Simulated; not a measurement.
Crystals of one structure type (rock salt), relaxed and computed with plane-wave PAW HSE06.

| crystal | a (Å) | gap (eV) | B₀ by P(V) fit (GPa) | spin order and moments (μB) |
|---|---|---|---|---|
| MgO | 4.202 | 6.56 | 167 | not spin-polarised |
| CaO | 4.798 | 5.31 | 115 | not spin-polarised |
| FeO | 4.253 | none | 212 | ferromagnetic; net 2.00 per atom; largest site about 3.7 |
| CoO | 4.203 | none | 214 | ferromagnetic; net 1.50 per atom; largest site about 2.7 |
| NiO | [?] | [?] | [?] | [?] |
| SrO | 5.153 | 4.79 | 92.5 | not spin-polarised |
| CdO | 4.706 | 0.90 | 145 | not spin-polarised |
| BaO | 5.531 | 3.30 | 75.4 | not spin-polarised |

Fill in the missing entries.


- NiO, a (Å): 4.175
- NiO, gap (eV): 4.51
- NiO, B₀ by P(V) fit (GPa): 211
- NiO, spin order and moments (μB): antiferromagnetic; net 0.00 per atom; largest site about 1.7

Spin orders computed, not proven ground states: FeO, rock salt ferromagnetic; CoO, rock salt ferromagnetic; NiO, rock salt antiferromagnetic. Real FeO and CoO are antiferromagnetic insulators at low temperature: the missing gaps in the table belong to the ferromagnetic states run in cubic cells, not to the ground states, and these two rows don't compare like for like with NiO. All cells were relaxed under the symmetry of their starts (and spin orders); stability against distortions was not tested throughout. Scalar-relativistic: spin–orbit coupling is off unless named, which matters more the heavier the elements.

Potentials: the later of the program's two PAW sets.
